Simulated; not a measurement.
K2LiRhF6 in space group Fm-3m (No. 225; K on 8c, Li on 4b, Rh on 4a, F on 24e) under volume change, the unnamed program at the LDA level (PAW), shape and atoms relaxed at each volume.

| V (Å³/atom) | E − E(relaxed) (meV/atom) | P (GPa) | gap on the k-mesh (eV) |
|---|---|---|---|
| 10.898 | 25.1 | 8.28 | 2.12 |
| 11.257 | 10.3 | 4.98 | 2.06 |
| 11.616 | ___ | ___ | ___ |
| 11.976 | 0.0 | -0.01 | 1.97 |
| 12.335 | 2.1 | -1.84 | 1.93 |
| 12.694 | 8.0 | -3.31 | 1.90 |
| 13.053 | ___ | ___ | ___ |

**Question.** Some entries are withheld; supply them.

**Answer.** 
- 11.616, E − E(relaxed) (meV/atom): 2.4
- 11.616, P (GPa): 2.24
- 11.616, gap on the k-mesh (eV): 2.01
- 13.053, E − E(relaxed) (meV/atom): 16.9
- 13.053, P (GPa): -4.56
- 13.053, gap on the k-mesh (eV): 1.87

**Question.** What does a third-order Birch–Murnaghan fit give for V₀, B₀ and B′?

**Answer.** V₀ = 11.98 Å³/atom, B₀ = 67.4 GPa, B′ = 5.6.

**Question.** How does the gap respond to pressure near equilibrium?

**Answer.** dE_g/d ln V ≈ -1.4 eV, so dE_g/dP = −(dE_g/d ln V)/B₀ ≈ 20 meV/GPa (for the gap sampled on this mesh).

The workflow started from a Materials Project entry (that database holds measured and hypothetical structures alike); the Crystallography Open Database copy checked does not list it. Whether it is the stable phase at ambient conditions was not checked. The cell was relaxed with LDA under the symmetry of its start; phonons on a q-mesh show no instability. The run is not spin-polarised. Spin–orbit coupling is left out wherever it is not named.

Potentials: the later of the program's two PAW sets.
